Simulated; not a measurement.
PdRhN₂:
```cif
data_N2PdRh
_chemical_formula_sum 'Rh1 Pd1 N2'
_space_group_name_H-M_alt 'P 1'
_space_group_IT_number 1
_cell_length_a 6.37057
_cell_length_b 6.37057
_cell_length_c 6.37057
_cell_angle_alpha 27.095
_cell_angle_beta 27.095
_cell_angle_gamma 27.095
loop_
_space_group_symop_operation_xyz
  'x, y, z'
loop_
_atom_site_label
_atom_site_type_symbol
_atom_site_fract_x
_atom_site_fract_y
_atom_site_fract_z
_atom_site_occupancy
Rh1 Rh 0.50000 0.50000 0.50000 1
Pd1 Pd 0.00000 0.00000 0.00000 1
N1 N 0.89352 0.89352 0.89352 1
N2 N 0.10648 0.10648 0.10648 1
```

Relaxed with PBE.

Task: Which orbitals make up the states near the Fermi level in DFT-PBE with PAW potentials?

Result: Within 0.5 eV of the Fermi level: N 2p 42 %, Rh 4d 37 %, Pd 4d 14 %. Projections are on Löwdin-orthogonalised atomic valence shells; empty p or d shells of many metals are not among them.

Task: Tabulate the density of states.

Result: States/eV per cell of 4 atoms, in 0.25 eV bins, energy from the Fermi level.

```csv
E (eV),total,N 2p,Pd 4d,Rh 4d
-7.85,0.03,0.02,0.00,0.01
-7.60,0.17,0.10,0.02,0.04
-7.35,0.61,0.32,0.08,0.18
-7.10,1.77,0.91,0.24,0.54
-6.85,2.53,1.31,0.30,0.81
-6.60,1.94,1.01,0.24,0.61
-6.35,2.77,1.38,0.47,0.82
-6.10,4.71,2.35,0.75,1.46
-5.85,3.46,1.65,0.42,1.32
-5.60,3.84,1.71,0.31,1.75
-5.35,2.11,0.93,0.15,0.98
-5.10,1.13,0.59,0.11,0.34
-4.85,2.44,1.29,0.32,0.66
-4.60,2.79,1.28,0.64,0.66
-4.35,3.93,1.67,1.10,0.87
-4.10,3.20,1.18,1.16,0.71
-3.85,2.97,0.92,1.37,0.56
-3.60,3.40,1.04,1.67,0.55
-3.35,3.57,0.98,1.81,0.67
-3.10,3.48,0.77,1.94,0.68
-2.85,3.71,0.66,2.47,0.51
-2.60,2.81,0.39,1.81,0.54
-2.35,3.62,0.53,2.10,0.85
-2.10,6.89,0.70,4.06,1.94
-1.85,5.51,0.52,3.24,1.60
-1.60,3.48,0.51,1.98,0.88
-1.35,4.16,0.89,1.85,1.26
-1.10,5.36,1.70,1.94,1.49
-0.85,4.52,1.35,1.52,1.42
-0.60,2.72,0.79,0.44,1.29
-0.35,2.82,0.99,0.35,1.28
-0.10,3.77,1.50,0.47,1.50
0.15,2.93,1.31,0.44,0.98
0.40,3.05,1.50,0.51,0.84
0.65,2.45,1.25,0.48,0.56
0.90,0.75,0.25,0.27,0.08
1.15,1.03,0.30,0.42,0.11
1.40,1.56,0.51,0.61,0.20
1.65,0.02,0.01,0.01,0.00
1.90,0.00,0.00,0.00,0.00
2.15,0.17,0.03,0.01,0.08
2.40,0.50,0.13,0.02,0.21
2.65,1.02,0.33,0.04,0.41
2.90,1.69,0.63,0.06,0.65
3.15,2.27,0.94,0.07,0.88
3.40,2.90,1.33,0.07,1.11
3.65,4.39,2.10,0.11,1.71
3.90,2.41,1.30,0.09,0.89
4.15,0.75,0.40,0.03,0.24
4.40,0.29,0.05,0.01,0.04
4.65,0.33,0.05,0.01,0.04
```

Space group R-3m. The start of the workflow was typed in or built on a structure type; neither database checked (COD, Materials Project) lists it. Its standing as an ambient phase is unchecked. The cell was relaxed with PBE under the symmetry of its start; its stability against distortions is not shown here. The workflow began spin-polarised and lost its moments. Its formation energy is positive at this level, so the cell may be metastable or incomplete. Spin–orbit coupling is left out wherever it is not named.

Potentials: the earlier of the program's two PAW sets.
